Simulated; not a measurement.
An input:

Input:
```yaml
crystal:
  lattice:
    - [-2.1688877253, 2.1688877253, 7.3275585825]
    - [2.1688877253, -2.1688877253, 7.3275585825]
    - [2.1688877253, 2.1688877253, -7.3275585825]
  atoms:
    - { symbol: La, position: [0.6251526518, 0.1251526518, 0.5] }
    - { symbol: La, position: [0.8751526518, 0.8751526518, 0.0] }
    - { symbol: Al, position: [0.4582896683, 0.4582896683, 0.0] }
    - { symbol: Al, position: [0.2082896683, 0.7082896683, 0.5] }
    - { symbol: Si, position: [0.0415576801, 0.5415576801, 0.5] }
    - { symbol: Si, position: [0.2915576801, 0.2915576801, 0.0] }
kpoints:
  mp_grid: { grid: [13, 13, 13] }
  band_path:
    path:
      - [[0.0, 0.0, 0.0], [0.0, 0.0, 0.5], [0.25, 0.25, 0.25], [0.0, 0.5, 0.0], [0.0, 0.0, 0.0], [0.5, 0.5, -0.5], [0.271902594, 0.728097406, -0.271902594]]  # Γ-X-P-N-Γ-M-S
      - [[-0.271902594, 0.271902594, 0.271902594], [0.0, 0.0, 0.0]]  # S_0-Γ
      - [[0.0, 0.0, 0.5], [-0.0438051879, 0.0438051879, 0.5]]  # X-R
      - [[0.5, 0.5, -0.0438051879], [0.5, 0.5, -0.5]]  # G-M
    npoints: 12
hamiltonian:
  xc: r2scan
  pseudopotentials: { paw: { folder: ./paw }, kind: paw }
scf:
  n_extra_bands: 12
  convergence: { dr2_threshold: 0.0000000001 }
  occupations: { method: gaussian, width: 0.05 }
checkpoint: { write: metal.run }
output:
  forces: true
  stress: true
  eigenvalues: true
  cutoff_correction: 700 eV
  dos:
    e_range: [-15.0, 12.0]
    de: 0.05
    nscf_kmesh: { grid: [20, 20, 20] }
    projected: { site_lists: { cell: [Al, La, Si] } }
```

How many symmetry operations and irreducible k-points will the run report?

8 operations, 196 of 2197 k-points.

With a cutoff of 500 eV, how many plane waves at Γ?

3499.

It took around 13 core-minutes (rough) on shared server cores.

Space group I4_1md. The first step of the workflow began from a Materials Project structure, measured or hypothetical; the Crystallography Open Database copy checked does not list it. With Al and Si taken as one species the cell has the higher symmetry I4_1/amd, so it may be an ordered model of a mixed-site phase. Its standing as an ambient phase is unchecked. Symmetry was held in the r²SCAN relaxation; whether a distortion lowers the energy is not shown. Spin–orbit coupling is left out wherever it is not named.

Potentials: the earlier of the program's two PAW sets. The files were generated under PBE; for other functionals the program regenerates the frozen cores, and for LDA and PBEsol the local potential too.

The program is a plane-wave DFT code.
